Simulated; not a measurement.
**Property card for CoLi$_{5}$Nb$_{5}$O$_{18}$Ti**

CoLi₅Nb₅O₁₈Ti:
```yaml
crystal:
  lattice:
    - [5.12732, 0.00000, 0.00000]
    - [-2.56366, 4.44039, 0.00000]
    - [0.00000, 0.00000, 13.84663]
  atoms:
    - { symbol: Co, position: [0.00000, 0.00000, 0.20994] }
    - { symbol: Li, position: [0.66667, 0.33333, 0.04504] }
    - { symbol: Li, position: [0.66667, 0.33333, 0.55813] }
    - { symbol: Li, position: [0.33333, 0.66667, 0.38718] }
    - { symbol: Li, position: [0.33333, 0.66667, 0.88926] }
    - { symbol: Li, position: [0.00000, 0.00000, 0.72364] }
    - { symbol: Nb, position: [0.33333, 0.66667, 0.16308] }
    - { symbol: Nb, position: [0.66667, 0.33333, 0.33890] }
    - { symbol: Nb, position: [0.00000, 0.00000, 0.50454] }
    - { symbol: Nb, position: [0.33333, 0.66667, 0.67080] }
    - { symbol: Nb, position: [0.66667, 0.33333, 0.83744] }
    - { symbol: O, position: [0.03034, 0.71241, 0.10476] }
    - { symbol: O, position: [0.68207, 0.96966, 0.10476] }
    - { symbol: O, position: [0.00813, 0.36960, 0.26990] }
    - { symbol: O, position: [0.28759, 0.31793, 0.10476] }
    - { symbol: O, position: [0.36148, 0.99187, 0.26990] }
    - { symbol: O, position: [0.63040, 0.63852, 0.26990] }
    - { symbol: O, position: [0.70162, 0.04409, 0.43559] }
    - { symbol: O, position: [0.34247, 0.29838, 0.43559] }
    - { symbol: O, position: [0.67618, 0.71147, 0.60205] }
    - { symbol: O, position: [0.95591, 0.65753, 0.43559] }
    - { symbol: O, position: [0.03529, 0.32382, 0.60205] }
    - { symbol: O, position: [0.28853, 0.96471, 0.60205] }
    - { symbol: O, position: [0.36936, 0.37851, 0.76833] }
    - { symbol: O, position: [0.00915, 0.63064, 0.76833] }
    - { symbol: O, position: [0.34106, 0.04593, 0.93534] }
    - { symbol: O, position: [0.62149, 0.99085, 0.76833] }
    - { symbol: O, position: [0.70487, 0.65894, 0.93534] }
    - { symbol: O, position: [0.95407, 0.29513, 0.93534] }
    - { symbol: Ti, position: [0.00000, 0.00000, 0.99211] }
```
The run is spin-polarised; directions of the spins, atom by atom: ↑ 0 0 0 0 0 0 0 0 0 0 0 0 0 0 0 0 0 0 0 0 0 0 0 0 0 0 0 0 0.

Space group P3 (No. 143); conventional cell a = b = 5.1273 Å, c = 13.8466 Å, α = β = 90.00°, γ = 120.00°.

Method: the unnamed program at the r²SCAN level (PAW). Structure relaxed to zero pressure with the same functional. Other levels are named where they apply.

Cell and energy:

| Quantity | Value |
|---|---|
| Volume per atom | 10.51 Å³ |
| Density | 4.71 g/cm³ |
| Formation energy from the elements (no fitted shifts) | -2.70 eV/atom |

Electronic structure:

| Property | Result |
|---|---|
| Band gap | 1.54 eV (indirect) |
| Valence-band maximum | at L |
| Conduction-band minimum | on the K–H2 line, 21 % of the way from K (k = 0.333, 0.333, -0.104 in fractions of the reciprocal vectors) (2 equivalent valleys) |
| Smallest direct gap on the standard path | 1.58 eV |
| Electron effective mass | 3.4, 3.4, 9.7 mₑ (principal values) |

Magnetism:

| Item | Value |
|---|---|
| Magnetic order | ferromagnetic |
| Net moment | 0.10 μB per atom |

Charges:

| Property | Value |
|---|---|
| Bader charges | Co +1.40, Li +0.91, Nb +2.83 to +2.90, O -1.27 to -1.23, Ti +2.32 e |

The start of the workflow was typed in or built on a structure type; neither database checked (COD, Materials Project) lists it. Its standing as an ambient phase is unchecked. Symmetry was held in the r²SCAN relaxation; whether a distortion lowers the energy is not shown. Spin order of the final state: ferromagnetic, the only order run, not a proven ground state. Other orbital occupations within this spin state were not tried. No Hubbard U is applied. The references are the lowest solids computed at this level, not always the standard phases (solids in place of the gases). Spin–orbit coupling is left out wherever it is not named.

Potentials: the later of the program's two PAW sets.
